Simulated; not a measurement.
SnO:
```
SnO
1.0
    3.30342     0.00000     0.00000
   -1.65171     2.86084     0.00000
    0.00000     0.00000     9.78761
Sn O
2 2
Direct
  0.66667   0.33333   0.01117
  0.33333   0.66667   0.51117
  0.66667   0.33333   0.61403
  0.33333   0.66667   0.11403
```

Relaxed with HSE06. Special points in fractions of this cell's reciprocal vectors: Γ (0.000, 0.000, 0.000); M (0.500, 0.000, 0.000); K (0.333, 0.333, 0.000); A (0.000, 0.000, 0.500); L (0.500, 0.000, 0.500); H (0.333, 0.333, 0.500).

**Question.** List the band energies nearest the valence-band maximum at these points for the unnamed program at the HSE06 level (PAW).

**Answer.** In eV from the valence-band maximum; about four levels below and three above (degenerate sets whole), none deeper than 8.9 eV; points with the same levels are listed once.

```tsv
k	below	above
Γ	-3.34 -3.34 -2.54 -1.61	2.08 3.29 7.87
M	-4.22 -4.21 -0.77 -0.41	2.03 2.16 6.46
K	-4.08 -4.08 -0.01 -0.01	2.95 3.25 4.83 4.83
A	-3.34 -3.34 -3.34 -3.34 -2.10 -2.10	2.67 2.67 8.94 8.94
L	-4.21 -4.21 -0.61 -0.61	2.13 2.13 6.74 6.74
H	-4.08 -4.08 -0.02 -0.02	3.10 3.10 4.84 4.84
```

Space group P6_3mc. A made-up cell: these elements were put on the sites of a structure type; neither database checked (COD, Materials Project) lists it. It is not the phase usual at ambient conditions (space group No. 129). The HSE06 relaxation kept the symmetry of its start; whether a distortion lowers the energy is not shown. The hybrid was solved on a coarse mesh, the path and, where they were found, the r²SCAN edge points; its band edges are the extreme levels among these. Scalar-relativistic: spin–orbit coupling is off unless named, which matters more the heavier the elements.

Potentials: the later of the program's two PAW sets.
